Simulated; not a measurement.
SnH$_{2}$:
```xyz
3
Lattice="3.5741 0.0000 0.0000 -1.7871 3.0953 0.0000 0.0000 0.0000 30.0000" Properties=species:S:1:pos:R:3 pbc="T T F"
H      0.0000     2.0635    14.1860
Sn     0.0000     0.0000    15.0000
H      1.7871     1.0318    15.8140
```
Free-standing layer in the xy plane with vacuum along z and no interaction between images.

Relaxed with r²SCAN+D4. Special points in fractions of this cell's reciprocal vectors: Γ (0.000, 0.000, 0.000); M (0.500, 0.000, 0.000); K (0.333, 0.333, 0.000).

List the band energies nearest the Fermi level at these points for DFT-r²SCAN+D4 with spin–orbit coupling with PAW potentials.

In eV from the Fermi level; about four levels below and three above (degenerate sets whole), none deeper than 8.9 eV; … stands for higher levels left out; points with the same levels are listed once.

```json
[
 {"k": "Γ", "below": "-5.05 -5.05", "above": "2.66 2.66 2.85 2.85"},
 {"k": "M", "below": "-1.75 -1.75 -0.03 -0.03", "above": "2.04 2.04 …"},
 {"k": "K", "below": "-5.82 -5.82 -5.70 -5.70", "above": "0.86 0.86 2.59 2.59"}
]
```

Space group P-3m1 (1T). The layer was typed in or built on a layer type; whether it exists free-standing was not checked. The cell was relaxed with r²SCAN+D4 under the symmetry of its start; its stability against distortions is not shown here.

Potentials: the later of the program's two PAW sets.
